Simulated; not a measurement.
YNi2 (cubic Laves (MgCu2 type), Fd-3m) at seven volumes, r²SCAN in a plane-wave PAW code, scaled uniformly. One row is withheld.

| V (Å³/atom) | P (GPa) |
|---|---|
| 13.696 | ? |
| 14.147 | 9.12 |
| 14.599 | 4.20 |
| 15.050 | 0.01 |
| 15.502 | -3.56 |
| 15.953 | -6.59 |
| 16.405 | -9.17 |

Problem. Fit the shown pressures and predict the withheld one.

Solution. Third-order Birch–Murnaghan: P = (3/2)B₀(x^(7/2) − x^(5/2))[1 + (3/4)(B′ − 4)(x − 1)] with x = (V₀/V)^(2/3). Least squares on the six rows gives V₀ = 15.051 Å³/atom, B₀ = 128.5 GPa, B′ = 4.38. At V = 13.696, x = 1.0649 and P = 14.91 GPa. The run itself gave 14.91 GPa.

The workflow started from an entry of the Crystallography Open Database (COD). Its standing as an ambient phase is unchecked. The r²SCAN relaxation kept the symmetry of its start; whether a distortion lowers the energy is not shown. The workflow began spin-polarised and lost its moments.

Potentials: the later of the program's two PAW sets.
